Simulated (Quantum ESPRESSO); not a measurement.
Field gradients of HgI2 from PBE PAW (JTH datasets; density from pw.x of a modified build of Quantum ESPRESSO, gradients reconstructed from it by a script). The input of pw.x:

```
&CONTROL
  calculation = 'scf'
  prefix = 'x'
  pseudo_dir = './pseudo'
  outdir = './out'
  tprnfor = .true.
/
&SYSTEM
  ibrav = 0
  nat = 6
  ntyp = 2
  ecutwfc = 40
  ecutrho = 160
  occupations = 'fixed'
  nbnd = 30
/
&ELECTRONS
  conv_thr = 1e-11
/
ATOMIC_SPECIES
Hg 200.592 Hg.GGA_PBE-JTH.UPF
I 126.904 I.GGA_PBE-JTH.UPF
CELL_PARAMETERS angstrom
    2.482955000000    -3.726705000000     0.000000000000
    2.482955000000     3.726705000000     0.000000000000
    0.000000000000     0.000000000000    13.996660000000
ATOMIC_POSITIONS crystal
Hg     0.656510000000     0.343490000000     0.001250000000
Hg     0.343490000000     0.656510000000     0.501250000000
I      0.602650000000     0.397350000000     0.631100000000
I      0.397350000000     0.602650000000     0.131100000000
I      0.084970000000     0.915030000000     0.370940000000
I      0.915030000000     0.084970000000     0.870940000000
K_POINTS automatic
6 6 2 0 0 0
```
The cell comes from the Materials Project (a computed structure). It is HgI2 in Cmc2₁; whether this form has been observed was not checked. Stability against distortions was not tested. Forces on the atoms reach 0.15 eV/Å at this level. The layers lie 3.4 Å apart; this gap hangs on dispersion, and neither it nor the stacking was checked against the measured crystal.

Vzz is the sum of three terms, each taken along its main axis: the smooth valence density, the ions (nucleus and frozen core) with the augmentation charges of all other spheres, and the all-electron minus smooth density in the atom's own sphere. The split hangs on the datasets.  Cores are frozen. Hg, I had no test against all-electron runs. Spin–orbit coupling is left out, a limit on Hg, I.

| site | smooth valence density | ions and other spheres | own sphere | Vzz (a.u.) |
|---|---|---|---|---|
| Hg (atoms 1, 2) | 0.107 | 0.143 | ___ | ___ |
| I1 (atoms 3, 4) | -0.006 | 0.083 | ___ | ___ |
| I2 (atoms 5, 6) | 0.001 | 0.074 | ___ | ___ |

**Question.** What belongs in the gaps?

**Answer.** 
- Hg (atoms 1, 2), own sphere: -6.029
- Hg (atoms 1, 2), Vzz (a.u.): -5.779
- I1 (atoms 3, 4), own sphere: 7.401
- I1 (atoms 3, 4), Vzz (a.u.): 7.479
- I2 (atoms 5, 6), own sphere: 7.222
- I2 (atoms 5, 6), Vzz (a.u.): 7.297
